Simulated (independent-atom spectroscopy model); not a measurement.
Simulated ion backscattering from a thin film (Rutherford cross sections with L'Ecuyer screening, mean atomic weights, no energy loss or resonances); ideal resolution, and atoms about as light as the ion give no peak. Conditions: 0.1 MeV ¹H ions, scattering angle 170°.

Question: Which composition gives this spectrum?

```tsv
energy (keV)	relative intensity
56.0	0.37
77.9	10.7
93.4	29.7
96.8	100.0
```

In this model the signal per atom, relative to the largest, is 0.00365 for the peak at 56.0, 0.0267 for the peak at 77.9, 0.297 for the peak at 93.4, 1.00 for the peak at 96.8.

A. Li₄Co₅Sb₃O₁₆
B. Li₅Co₅Sb₂O₁₂
C. LiCoSbO₄
D. Li₄Co₅SbO₁₂

Answer: C. Assignments: 56.0 Li, 77.9 O, 93.4 Co, 96.8 Sb. Intensity over signal per atom gives Li 0.37/0.00365 ≈ 100, O 10.7/0.0267 ≈ 400, Co 29.7/0.297 ≈ 100, Sb 100.0/1.00 ≈ 100, in the ratio 1 : 4 : 1 : 1.
